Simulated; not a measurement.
Ga3Ni2:
Space group P-3m1 (No. 164); a = b = 4.0770 Å, c = 4.9171 Å, α = β = 90.00°, γ = 120.00°

```csv
atom,site,symmetry,x,y,z
Ni,2d,3m.,0.3333,0.6667,0.1413
Ga,1a,-3m.,0.0000,0.0000,0.0000
Ga,2d,3m.,0.6667,0.3333,0.3602
```

Relaxed at zero pressure with the unnamed program at the PBE level (PAW).

The volume is lowered by 9 % and shape and atoms relax at that volume. What pressure results, and how do the axes share the change?

14.6 GPa; a -3.3 %, b -3.3 %, c -2.6 %; the energy rises by 53 meV/atom.

Give the new structure.


Space group P-3m1 (No. 164); a = b = 3.941 Å, c = 4.788 Å, α = β = 90.00°, γ = 120.00°

```tsv
atom	site	symmetry	x	y	z
Ni	2d	3m.	0.3333	0.6667	0.1440
Ga	1a	-3m.	0.0000	0.0000	0.0000
Ga	2d	3m.	0.6667	0.3333	0.3605
```

The phase is kept; no other phase was compared at this pressure.

The workflow started from an entry of the Crystallography Open Database (COD). Whether it is the stable phase at ambient conditions was not checked. The PBE relaxation kept the symmetry of its start; whether a distortion lowers the energy is not shown. The workflow began spin-polarised and lost its moments. Axis ratios of metals converge slowly with the k-mesh, so a and c are less sure than the volume.

Potentials: the later of the program's two PAW sets.
